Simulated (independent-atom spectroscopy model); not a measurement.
**Ion backscattering of Cs₂CuF₆**

Material: Cs₂CuF₆, density 4.216 g/cm³ (from a cell in the Crystallography Open Database). Simulated ion backscattering from a thin film (Rutherford cross sections with L'Ecuyer screening, mean atomic weights, no energy loss or resonances); ideal resolution, and atoms about as light as the ion give no peak.

Conditions: 2 MeV ⁴He ions, scattering angle 150°.

```tsv
energy (keV)	assignment	relative intensity	kinematic factor	cross section (b/sr)
900	F	7.5	0.4498	0.111
1581	Cu	13.9	0.7903	1.24
1787	Cs	100.0	0.8937	4.45
```
